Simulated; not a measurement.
Rb2NaSbF6 in space group Fm-3m (No. 225; Rb on 8c, Na on 4b, Sb on 4a, F on 24e) at seven volumes, the unnamed program at the r²SCAN level (PAW), atoms relaxed in a fixed cubic cell at each. One row is withheld.

```
V (Å³/atom)  P (GPa)  gap on the k-mesh (eV)
-----------  -------  ----------------------
15.930          4.94                    4.62
16.456          2.96                    4.61
16.981          1.34                    4.59
17.506          0.01                    4.58
18.031         -1.11                    4.56
18.556         -1.99                    4.53
19.081             ?                       ?
```

Q: Fit the shown pressures and predict the withheld one.

A: P = (3/2)B₀(x^(7/2) − x^(5/2))[1 + (3/4)(B′ − 4)(x − 1)] with x = (V₀/V)^(2/3). Least squares on the six rows gives V₀ = 17.507 Å³/atom, B₀ = 40.3 GPa, B′ = 5.54. At V = 19.081, x = 0.9442 and P = -2.73 GPa. The run itself gave -2.68 GPa.

Q: Do the same for the gap.

A: A parabola in y = ln(V/V₀) gives E_g = 4.58 + (-0.6)y + (-2)y² eV; at y = 0.0861 that is 4.51 eV. The run gave 4.50 eV.

The first step of the workflow began from a Materials Project structure, measured or hypothetical; the Crystallography Open Database copy checked does not list it. Its standing as an ambient phase is unchecked. The r²SCAN relaxation kept the symmetry of its start; its stability against distortions is not shown here. Spin–orbit coupling is left out wherever it is not named.

Potentials: the later of the program's two PAW sets.
